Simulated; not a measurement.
BeF2:
```yaml
crystal:
  lattice:
    - [4.75655, 0.00000, 0.00000]
    - [-2.37828, 4.11930, 0.00000]
    - [0.00000, 0.00000, 5.20601]
  atoms:
    - { symbol: Be, position: [0.46982, 0.00000, 0.33333] }
    - { symbol: Be, position: [0.00000, 0.46982, 0.66667] }
    - { symbol: Be, position: [0.53018, 0.53018, 0.00000] }
    - { symbol: F, position: [0.41512, 0.26791, 0.21428] }
    - { symbol: F, position: [0.73209, 0.14721, 0.54761] }
    - { symbol: F, position: [0.85279, 0.58488, 0.88094] }
    - { symbol: F, position: [0.26791, 0.41512, 0.78572] }
    - { symbol: F, position: [0.14721, 0.73209, 0.45239] }
    - { symbol: F, position: [0.58488, 0.85279, 0.11906] }
```

Cartesian axes are those of the cell as given.

Task: Give the high-frequency dielectric tensor and the Born effective charge tensors of the independent atoms from DFPT, PBEsol (plane waves, PAW).

Result: 
ε∞:
```
1.83  0.00  0.00
0.00  1.83  0.00
0.00  0.00  1.84
```
Z* of atom 1 (Be), rows: field, columns: displacement, in e:
```
 1.74   0.00   0.00
 0.00   1.94   0.08
 0.00  -0.07   1.87
```
Z* of atom 4 (F), rows: field, columns: displacement, in e:
```
-0.75   0.25  -0.16
 0.24  -1.09   0.38
-0.14   0.39  -0.94
```

Space group P3_121. The workflow started from a Materials Project entry (that database holds measured and hypothetical structures alike); the Crystallography Open Database files this formula in space group No. 152, but the cells were not matched. Whether it is the stable phase at ambient conditions was not checked. The cell was relaxed with PBEsol under the symmetry of its start; its stability against distortions is not shown here.

Potentials: the earlier of the program's two PAW sets. The files were generated under PBE; for other functionals the program regenerates the frozen cores, and for LDA and PBEsol the local potential too.
